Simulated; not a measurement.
In the unnamed program at the PBE level (PAW), Ca in the bcc (W type) structure (Im-3m) relaxes to a = 4.384 Å.

Electronic character: metallic (no gap).

The relaxed-ion elastic constants in GPa are C11 = 17.4, C12 = 16.8, C44 = 14.9.

This is a known high-temperature phase of the composition, computed here at zero pressure and temperature. The PBE relaxation kept the symmetry of its start; its stability against distortions is not shown here. As this level gives no gap, shear constants depend on the k-mesh and smearing (Fermi–Dirac, 0.1 eV here).

Potentials: the later of the program's two PAW sets.
